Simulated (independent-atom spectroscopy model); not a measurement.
**Zr₅Sn₄: ion backscattering**

Material: Zr₅Sn₄, density 7.692 g/cm³ (from a DFT-relaxed cell). Calculated for a thin film: kinematic factor at the mean atomic weight, Rutherford cross section in the laboratory frame with L'Ecuyer screening, area = atoms × cross section. Energy loss, isotope splitting and nuclear resonances are left out, resolution is ideal, and atoms about as light as the ion give no peak.

Input settings:

```yaml
task: "rbs"
elements: ["Zr", "Sn"]
counts: [5, 4]
density: 7.692   # g/cm^3
ion: "He"
ion_energy: 2.3   # MeV
scattering_angle: 120   # deg
```

Conditions: 2.3 MeV ⁴He ions, scattering angle 120°.

```tsv
energy (keV)	assignment	relative intensity	kinematic factor	cross section (b/sr)
2016	Zr	80.1	0.8766	2.76
2079	Sn	100.0	0.9038	4.31
```

**Question.** How do the shares of the listed intensity compare with the atomic fractions?

**Answer.** Sn: 55.5 % of the intensity, 44.4 % of the atoms; Zr: 44.5 % of the intensity, 55.6 % of the atoms. The Rutherford cross section grows roughly as Z².
